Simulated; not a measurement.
GaSe:
```
GaSe
1.0
    1.85732     1.07232     7.81687
   -1.85732     1.07232     7.81687
    0.00000    -2.14465     7.81687
Ga Se
2 2
Cartesian
  0.00000   0.00000   1.20636
  0.00000   0.00000  22.25290
  0.00000   0.00000  17.99962
  0.00000   0.00000  13.27455
```

Relaxed with LDA. Special points in fractions of this cell's reciprocal vectors: Γ (0.000, 0.000, 0.000); T (0.500, 0.500, 0.500); H2 (0.821, 0.179, 0.500); H0 (0.500, -0.179, 0.179); L (0.500, 0.000, 0.000); S0 (0.340, -0.340, 0.000); S2 (0.660, 0.000, 0.340); F (0.500, 0.000, 0.500).

Task: List the band energies nearest the valence-band maximum at these points for DFT-LDA with PAW potentials.

Result: In eV from the valence-band maximum; about four levels below and three above (degenerate sets whole), none deeper than 8.9 eV; points with the same levels are listed once.

```tsv
k	below	above
Γ	-1.45 -1.45 -1.44 -1.44	1.83 2.11 3.88 3.88
T	-1.58 -1.58 -1.30 -1.30 0.00	0.78 2.03 3.80 3.80
H2	-4.61 -3.16 -2.76 -2.37	1.41 2.54 3.70
L	-2.88 -2.82 -2.79 -2.18	0.94 1.70 3.63
S0	-4.63 -3.20 -2.74 -2.33	1.46 2.42 3.82
F	-3.12 -3.05 -2.53 -2.11	0.87 1.71 3.24
```

Space group R3m. The first step of the workflow began from a Materials Project structure, measured or hypothetical; the Crystallography Open Database copy checked does not list it. It is the rhombohedral (γ) stacking of GaSe's layers, one of several polytypes. The cell was relaxed with LDA under the symmetry of its start; whether a distortion lowers the energy is not shown. A crystal of weakly bound layers computed without a dispersion correction: the cell and the soft elastic constants depend strongly on that. Scalar-relativistic: spin–orbit coupling is off unless named, which matters more the heavier the elements.

Potentials: the later of the program's two PAW sets.
